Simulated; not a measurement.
## Energy ranking of InPt2 structures

Theory: DFT PBE, scalar-relativistic, plane waves, PAW. All cells share a 420 eV cutoff and Γ-centred k meshes spaced at most about 0.3 Å⁻¹ (about 0.25 or finer for metals, 2π included). No spin polarisation.

The zero of energy is the elements' standard structures at the same level; no fitted shifts are applied.

These are static total energies at zero pressure. The comparison covers the computed candidates alone. Spin–orbit coupling, which can matter for Pt, is left out.

Invented guesses were relaxed alike, and ends that match in structure were merged. ΔE counts from the first row. Coordination counts all near atoms (those within 1.25 times the shortest distance at each site; a plus sign parts nearer from farther groups). The ends were matched against large subsets of the Crystallography Open Database and the Materials Project, so a missing match doesn't prove that a structure is unreported.

| # | reached from | type and space group | atoms | Å³/atom | coordination | ΔE (meV/atom) | gap on mesh (eV) | in databases |
| --- | --- | --- | --- | --- | --- | --- | --- | --- |
| 1 | TiSb2 type (I4/mcm) | I4/mcm (No. 140) | 6 | 19.4 | In 8, Pt 9 | 0 | 0.00 | no match |
| 2 | marcasite type (Pnnm), changed on relaxing | Immm (No. 71) | 3 | 17.2 | In 12, Pt 12 | 13 | 0.00 | no match |
| 3 | YFe2 type (Fd-3m) | cubic Laves (C15), Fd-3m (No. 227) | 6 | 18.6 | In 16, Pt 6+6 | 88 | 0.00 | no match |
| 4 | CeH2 type (Fm-3m) | fluorite, Fm-3m (No. 225) | 3 | 19.9 | In 8, Pt 4+6 | 180 | 0.00 | no match |

The lowest: Space group I4/mcm (No. 140), tetragonal, a = 5.262 Å, c = 8.395 Å. In has 8 Pt at 2.85 Å; Pt is surrounded by 5 Pt at 2.72–2.73 Å and 4 In at 2.85 Å. Its energy over the elements is −0.29 eV/atom. It lies below the elements, which doesn't yet make it stable against other compounds or structures. An observed structure of this formula, if there is one, may be missing.

```
In Pt
1.0
    -2.63087    2.63087    4.19737
     2.63087   -2.63087    4.19737
     2.63087    2.63087   -4.19737
In Pt
2 4
Direct
  0.25000 0.25000 0.00000
  0.75000 0.75000 0.00000
  0.68342 0.18342 0.86683
  0.18342 0.31658 0.50000
  0.31658 0.81658 0.13317
  0.81658 0.68342 0.50000
```

The second: Space group Immm (No. 71), orthorhombic, a = 2.951 Å, b = 3.852 Å, c = 9.078 Å. In has 8 Pt at 2.84 Å, 2 In at 2.95 Å and 2 Pt at 3.06 Å; around Pt lie 4 In at 2.84 Å, 7 Pt at 2.89–2.96 Å and 1 In at 3.06 Å. Counting all near atoms, the first has In 8, Pt 9 and the second has In 12, Pt 12. Cells relaxed within their symmetry can be saddle points.

Space group Immm (No. 71). a = 2.951 Å, b = 3.852 Å, c = 9.078 Å, α = 90.00°, β = 90.00°, γ = 90.00°
```tsv
atom	site	symmetry	x	y	z
In	2a	mmm	0.0000	0.0000	0.0000
Pt	4i	mm2	0.0000	0.0000	0.6633
```

Some candidate types were left out of the draw beforehand, so a known form may be missing.
